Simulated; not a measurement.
# ThTe2 in the fluorite structure

The computed numbers are results of HSE06, scalar-relativistic (no spin polarisation) in a plane-wave PAW code at 420 eV, 4×4×4 k-mesh, Gaussian smearing of 0.05 eV; PAW files: the program's generated set soft_2.

```yaml
crystal:
  lattice:
    - [0.00000, 3.75692, 3.75692]
    - [3.75692, 0.00000, 3.75692]
    - [3.75692, 3.75692, 0.00000]
  atoms:
    - { symbol: Th, position: [0.00000, 0.00000, 0.00000] }
    - { symbol: Te, position: [0.25000, 0.25000, 0.25000] }
    - { symbol: Te, position: [0.75000, 0.75000, 0.75000] }
```

The start was a prototype's sites filled with these elements, not a measured cell.

The cell above was scaled in volume, its shape and atoms being fixed by the lattice's symmetry. Energies are counted from the cell above.

The volume is at zero pressure for this level.

```json
{"V (Å³/atom)": "33.94", "ΔE (meV/atom)": "11.7", "P (GPa)": "2.7", "gap on the mesh (eV)": "1.18"}
{"V (Å³/atom)": "34.64", "ΔE (meV/atom)": "2.8", "P (GPa)": "1.3", "gap on the mesh (eV)": "1.20"}
{"V (Å³/atom)": "35.35", "ΔE (meV/atom)": "0.0", "P (GPa)": "0.0", "gap on the mesh (eV)": "1.22"}
{"V (Å³/atom)": "36.06", "ΔE (meV/atom)": "2.6", "P (GPa)": "-1.2", "gap on the mesh (eV)": "1.24"}
{"V (Å³/atom)": "36.77", "ΔE (meV/atom)": "10.2", "P (GPa)": "-2.2", "gap on the mesh (eV)": "1.26"}
```

Problem. What do the points give for the equilibrium volume, the bulk modulus and its pressure derivative (third-order Birch–Murnaghan)?

Solution. V0 = 35.35 Å³/atom, B0 = 62 GPa, B0′ = 4.1.

B0·V0 = 61.7 GPa × 35.35 Å³ = 13.61 eV/atom sets the scale: near the minimum ΔE ≈ ½ B0 V0 x², with x = V/V0 − 1, and a pressure of 0.6 GPa squeezes the volume by about 1 %. At the ends of the curve: x = −4.0 % predicts 10.9 meV/atom and the run gives 11.7; x = +4.0 % predicts 10.9 meV/atom and the run gives 10.2. The curve is steeper than the parabola on the compressed side and flatter on the expanded side: the bulk modulus rises with pressure.

Scalar-relativistic only: spin–orbit splittings of the heavy atoms' levels are missing. Pressures of hybrids are less tightly converged.

Timing: 5 of the runs behind this (HSE06 single point; inputs of 3 atoms) needed 18 s to 2.1 min of wall time each (median 19 s), on 4 threads (processor not recorded). The program was a development build.
